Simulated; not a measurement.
Here is the system:

In2O3:
```
CELL_PARAMETERS angstrom
      2.75621     1.59130     4.84552
     -2.75621     1.59130     4.84552
      0.00000    -3.18259     4.84552
ATOMIC_POSITIONS crystal
  In 0.14255 0.14255 0.14255
  In 0.85745 0.85745 0.85745
  In 0.35745 0.35745 0.35745
  In 0.64255 0.64255 0.64255
  O  0.54585 0.25000 0.95415
  O  0.45415 0.75000 0.04585
  O  0.95415 0.54585 0.25000
  O  0.04585 0.45415 0.75000
  O  0.25000 0.95415 0.54585
  O  0.75000 0.04585 0.45415
```

This is the PBEsol-relaxed structure.

Task: All from PBEsol in a plane-wave PAW code, unless another level is named. Predict the HSE06 gap on the PBEsol cell.

Result: 2.73 eV.

Task: What about the weight of the conduction-edge state by species (Voronoi cells)?

Result: O 52 %, In 48 %.

Task: And the conduction-band minimum?

Result: at Γ.

Space group R-3c (corundum). The first step of the workflow began from a Materials Project structure, measured or hypothetical; the Crystallography Open Database files this formula in space group No. 167, but the cells were not matched. It is not the phase usual at ambient conditions (space group No. 206). Symmetry was held in the PBEsol relaxation; whether a distortion lowers the energy is not shown. Scalar-relativistic: spin–orbit coupling is off unless named, which matters more the heavier the elements.

Potentials: the later of the program's two PAW sets.
